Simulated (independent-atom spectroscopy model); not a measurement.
**Lu₂Te₃: photoelectron survey**

Material: Lu₂Te₃, density 7.323 g/cm³ (from a DFT-relaxed cell). Peak areas are calculated for a homogeneous solid (computed cross sections, dipole angular factors, TPP-2M paths, tabulated binding energies of the elements, no chemical shifts). The TPP-2M gap parameter is set to 0, which shortens the paths if the solid is an insulator. At this photon energy non-dipole terms are ignored and TPP-2M is extrapolated. Listed are full shells bound by more than 14 eV, with kinetic energy above 150 eV and area above 1 % of the strongest (a doublet is listed only if both partners pass the cuts on binding and kinetic energy, and then whole if its stronger partner passes 1 %); Auger lines and the 2s levels of N, O and F are left out, and shallow levels are bands in real solids.

Conditions: photon energy 5414.7 eV, 45° between source and analyser.

| binding energy (eV) | assignment | relative intensity |
| --- | --- | --- |
| 26.7 | Lu 5p3/2 | 2.6 |
| 33.6 | Lu 5p1/2 | 1.5 |
| 40.4 | Te 4d5/2 | 3.5 |
| 41.9 | Te 4d3/2 | 2.5 |
| 57.3 | Lu 5s | 1.6 |
| 103.3 | Te 4p | 14.3 |
| 169.4 | Te 4s | 5.6 |
| 196.3 | Lu 4d5/2 | 16.4 |
| 206.1 | Lu 4d3/2 | 12.0 |
| 359.2 | Lu 4p3/2 | 19.2 |
| 412.4 | Lu 4p1/2 | 10.6 |
| 506.8 | Lu 4s | 8.6 |
| 573.0 | Te 3d5/2 | 21.6 |
| 583.4 | Te 3d3/2 | 15.3 |
| 820.8 | Te 3p3/2 | 43.7 |
| 870.8 | Te 3p1/2 | 24.3 |
| 1006.0 | Te 3s | 22.2 |
| 1589.0 | Lu 3d5/2 | 72.8 |
| 1639.0 | Lu 3d3/2 | 52.3 |
| 2024.0 | Lu 3p3/2 | 63.2 |
| 2264.0 | Lu 3p1/2 | 31.9 |
| 2491.0 | Lu 3s | 21.0 |
| 4341.0 | Te 2p3/2 | 100.0 |
| 4612.0 | Te 2p1/2 | 45.5 |
| 4939.0 | Te 2s | 17.4 |
